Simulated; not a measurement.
Starting cell, TaC (rock salt):

```
CELL_PARAMETERS angstrom
      0.00000     4.46231     4.46231
      2.23115     0.00000     2.23115
      2.23115     2.23115     0.00000
ATOMIC_POSITIONS crystal
  C  0.00000 0.00000 0.00000
  C  0.50000 0.00000 0.00000
  Ta 0.25000 0.50000 0.50000
  Ta 0.75000 0.50000 0.50000
```

In this cell atom 3 (Ta, nearest neighbour C at 2.231 Å; its periodic images, 3.2 Å or more away, move with it) is moved by s towards the nearest neighbour, unit vector (-1.000, 0.000, 0.000); all other atoms and the cell stay fixed.

The numbers are results of r2SCAN (plane waves to 500 eV, PAW, scalar-relativistic), not measurements. k mesh 7×14×14 (Γ-centred), Fermi-Dirac smearing 0.05 eV. E stands for the smeared free energy. With partly filled bands, energies and forces of such displacements shift with the k mesh and the smearing. Spin-orbit coupling is left out, though Ta is heavy. TaC is run without spin polarisation. TaC was relaxed with its symmetry unable to fall. The zero of ΔE is the undisplaced structure. The last digit holds for this mesh only.

| s (Å) | ΔE (meV/cell) |
|---|---|
| -0.220 | 270.8 |
| -0.176 | 158.8 |
| -0.132 | 82.4 |
| -0.088 | 34.6 |
| -0.044 | 8.4 |
| 0.000 | 0.0 |
| 0.044 | 8.4 |
| 0.088 | 34.6 |
| 0.132 | 82.4 |
| 0.176 | 158.8 |
| 0.220 | 270.8 |

Task: What force constant k = d²E/ds² at s = 0 does the table give?

Result: 8.6 eV/Å². It is the second difference of the nearest points, corrected with the next pair.

Task: With k = 8.66 eV/Å² from the forces, is the well harmonic out to s = 0.220 Å?

Result: ½ks² = 210 meV/cell against the computed 271 meV/cell, so the well is stiffer than harmonic there.

(A displaced cell: forces are minus the slopes of the energy, force constants its curvatures, and phonons follow from these.)
